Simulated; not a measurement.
**Field gradients of Li₂La₂Ge₃ from run to run**

Cell of run 1: a measured structure from the Crystallography Open Database (COD).

Space group Cmcm (No. 63); a = 4.5311, b = 19.0010, c = 7.0080 Å.

| site | Wyckoff | site symmetry | x | y | z |
| --- | --- | --- | --- | --- | --- |
| Li | 8f | m.. | 0.5000 | 0.6898 | 0.5600 |
| La5 | 4c | m2m | 0.5000 | 0.9482 | 0.2500 |
| La7 | 4c | m2m | 0.5000 | 0.1598 | 0.2500 |
| Ge9 | 8f | m.. | 0.5000 | 0.5605 | 0.0699 |
| Ge13 | 4c | m2m | 0.5000 | 0.7801 | 0.2500 |

One atom of each set is listed; the run and its k-mesh use a cell of 14 atoms with edges of 9.77, 9.77, 7.01 Å.

Relaxed positions (PBE, cell held):

Li (0.5000, 0.6895, 0.5625)
La5 (0.5000, 0.9485, 0.2500)
La7 (0.5000, 0.1595, 0.2500)
Ge9 (0.5000, 0.5613, 0.0688)
Ge13 (0.5000, 0.7798, 0.2500)

All runs are DFT with the program (plane waves and PAW, scalar-relativistic unless spin–orbit coupling is named, Γ-centred meshes, Fermi–Dirac smearing where given) in this cell.

Run 1: PBE, atoms as given; 420 eV, 8×8×5 k-points, smearing 0.05 eV.
Run 2: PBE, atoms relaxed; 420 eV, 8×8×5 k-points, smearing 0.05 eV.
Run 3: r2SCAN, at the relaxed atoms; 500 eV, 8×8×5 k-points, smearing 0.05 eV.

```csv
run,La5 V_zz (η),La7 V_zz (η),Ge9 V_zz (η),Ge13 V_zz (η)
1,5.19 (0.34),7.37 (0.27),-8.01 (0.74),6.65 (0.09)
2,?,?,?,?
3,4.63 (0.49),7.62 (0.21),-9.74 (0.73),6.68 (0.03)
```

V_zz in 10²¹ V/m²; 4 of the 5 sets of like atoms are followed.

**Question.** Estimate the row of run 2.

**Answer.** La5: 5.03 (0.46); La7: 7.37 (0.25); Ge9: -8.48 (0.69); Ge13: 6.74 (0.01). It lies nearest to run 1, from whose tensors on these sites it differs by 0.47 at most (largest principal value of the difference, on Ge9). Taken one at a time, the functional (r2SCAN with its higher cutoff) moves the tensors on these sites by up to 1.28 (largest principal value of the change, on Ge9), the positions of the atoms (as given or relaxed) by 0.47 (Ge9).

Without spin–orbit coupling (the program notes it for La) the gradients can shift by some per cent, and by up to a factor of two, as the program warns. In runs 1, 2, 3 there is no gap above 0.1 eV, so the gradients can move by 10 % or more with the k-mesh.

Time and hardware: 3 timed runs behind this (inputs of 14 atoms) needed 2.3 to 6.3 min of wall time each, on one thread of Arm Neoverse V2. Launch command: `dft run input.yaml --threads 1 --pin off --max-ram 3072MiB --backend cpu --events-out ev --progress --plain --runs-dir out`. The hosts were shared with other jobs. The program was a development build.
